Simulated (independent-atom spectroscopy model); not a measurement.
# NaEu₂Cl₆: ion backscattering

Material: NaEu₂Cl₆, density 4.12 g/cm³ (from a DFT-relaxed cell). Calculated for a thin film: kinematic factor at the mean atomic weight, Rutherford cross section in the laboratory frame with L'Ecuyer screening, area = atoms × cross section. Energy loss, isotope splitting and nuclear resonances are left out, resolution is ideal, and atoms about as light as the ion give no peak.

Conditions: 0.3 MeV ¹H ions, scattering angle 165°.

```
energy (keV)  assignment  relative intensity  kinematic factor  cross section (b/sr)
       252.5          Na                 1.6            0.8417                  1.79
       268.3          Cl                22.6            0.8943                  4.27
       292.3          Eu               100.0            0.9743                  56.7
```

Problem. How do the shares of the listed intensity compare with the atomic fractions?

Solution. Eu: 80.5 % of the intensity, 22.2 % of the atoms; Cl: 18.2 % of the intensity, 66.7 % of the atoms; Na: 1.3 % of the intensity, 11.1 % of the atoms. The Rutherford cross section grows roughly as Z².
